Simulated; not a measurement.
Ti2N:
```
Ti2N
1.0
    4.90221     0.00000     0.00000
    0.00000     4.90221     0.00000
    0.00000     0.00000     3.00341
Ti N
4 2
Cartesian
  3.90776   0.99445   1.50171
  0.99445   3.90776   1.50171
  1.45666   1.45666   0.00000
  3.44556   3.44556   0.00000
  2.45111   2.45111   1.50171
  0.00000   0.00000   0.00000
```

Relaxed with PBEsol.

### Question
Decompose the optical modes at the zone centre into irreducible representations, and say which are infrared and Raman allowed.

### Answer
Point group 4/mmm: Γ_opt = A1g + A2g + A2u + B1g + 2B1u + B2g + Eg + 3Eu. Infrared: A2u, Eu. Raman: A1g, B1g, B2g, Eg.

### Question
Assign frequencies (DFPT, DFT-PBEsol with PAW potentials).

### Answer
B1g 78, A2g 249, Eg 265, B1u 275, Eu 281, A1g 311, B2g 416, Eu 549, B1u 619, Eu 621, A2u 655 cm⁻¹.

Subscripts of B labels follow the axes of the standard setting.

Space group P4_2/mnm (anti-rutile). The workflow started from a Materials Project entry (that database holds measured and hypothetical structures alike); the Crystallography Open Database files this formula in space group No. 136, but the cells were not matched. Its standing as an ambient phase is unchecked. The PBEsol relaxation kept the symmetry of its start; of distortions, only those at the zone centre were tested. No spin polarisation was allowed. As this level gives no gap, phonon frequencies hold no LO–TO term and depend on the k-mesh and smearing (Fermi–Dirac, 0.1 eV here).

Potentials: the later of the program's two PAW sets.
